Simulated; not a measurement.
### Question
Each is relaxed and computed with r²SCAN (plane waves, PAW). Which alone has a direct gap?
(A) Li2CeP2, P-3m1 (Li on 2d, Ce on 1a, P on 2d)
(B) K2LiBiCl6, Fm-3m (K on 8c, Li on 4b, Bi on 4a, Cl on 24e)
(C) Li2ZnCl4, spinel
(D) Li2MoO3, P-1 (Pearson symbol aP12)

### Answer
C, Li2ZnCl4, spinel. Li2ZnCl4: gap 4.96 eV (direct); K2LiBiCl6: gap 4.07 eV (indirect); Li2MoO3: gap 0.21 eV (indirect); Li2CeP2: gap 0.92 eV (indirect). Standing as an ambient phase not checked: Li2ZnCl4, spinel; K2LiBiCl6, Fm-3m (K on 8c, Li on 4b, Bi on 4a, Cl on 24e); Li2MoO3, P-1 (Pearson symbol aP12); Li2CeP2, P-3m1 (Li on 2d, Ce on 1a, P on 2d). Perhaps ordered models of mixed-site phases: Li2MoO3, P-1 (Pearson symbol aP12). All cells were relaxed under the symmetry of their starts (and spin orders); stability against distortions was not tested throughout. Rows with no word on spin ran without spin polarisation. No Hubbard U is applied. Scalar-relativistic: spin–orbit coupling is off unless named, which matters more the heavier the elements.

Potentials: the later of the program's two PAW sets.
